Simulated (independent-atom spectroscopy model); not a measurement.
Simulated ion backscattering from a thin film (Rutherford cross sections with L'Ecuyer screening, mean atomic weights, no energy loss or resonances); ideal resolution, and atoms about as light as the ion give no peak. Conditions: 2 MeV ⁴He ions, scattering angle 160°.

Problem. Which composition gives this spectrum?

```
energy (keV)  relative intensity
        1534               100.0
        1615                30.8
        1643                34.8
```

In this model the signal per atom, relative to the largest, is 0.676 for the peak at 1534, 0.885 for the peak at 1615, 1.00 for the peak at 1643.

A. Ni₁₁Ge₂Se₄
B. Ni₁₇Ge₄Se₄
C. Ni₁₆Ge₅Se₄
D. Ni₁₅Ge₅Se₈

Solution. B. Assignments: 1534 Ni, 1615 Ge, 1643 Se. Intensity over signal per atom gives Ni 100.0/0.676 ≈ 150, Ge 30.8/0.885 ≈ 35, Se 34.8/1.00 ≈ 35, in the ratio 17 : 4 : 4.
